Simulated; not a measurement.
Monolayer CaSe (two atomic planes of rocksalt type stacked along [001], square, P4/nmm in the vacuum cell, 4 atoms) is relaxed with PBE in a plane-wave PAW code. What in-plane lattice and thickness result?

a = 4.120 Å; 3.17 Å between the outermost nuclei.

Band gap: 2.40 eV (direct). Valence-band maximum: at Γ. Conduction-band minimum: at Γ. Ionisation potential (Kohn–Sham): 4.93 eV. Electron affinity (Kohn–Sham): 2.53 eV. Hole effective mass, in the valley at Γ, along Γ–X (the two bands are degenerate at Γ and warped, so the masses differ along Γ–M): band 1: 0.86 mₑ; band 2: 0.23 mₑ. Electron effective mass with spin–orbit coupling, in the valley at Γ: 0.29 mₑ. Hole effective mass with spin–orbit coupling, in the valley at Γ: 0.35 mₑ. Gap with spin–orbit coupling: 2.27 eV.

The layer was typed in or built on a layer type; whether it exists free-standing was not checked. The cell was relaxed with PBE under the symmetry of its start; its stability against distortions is not shown here. Scalar-relativistic: spin–orbit coupling is off unless named, which matters more the heavier the elements.

Potentials: the later of the program's two PAW sets.
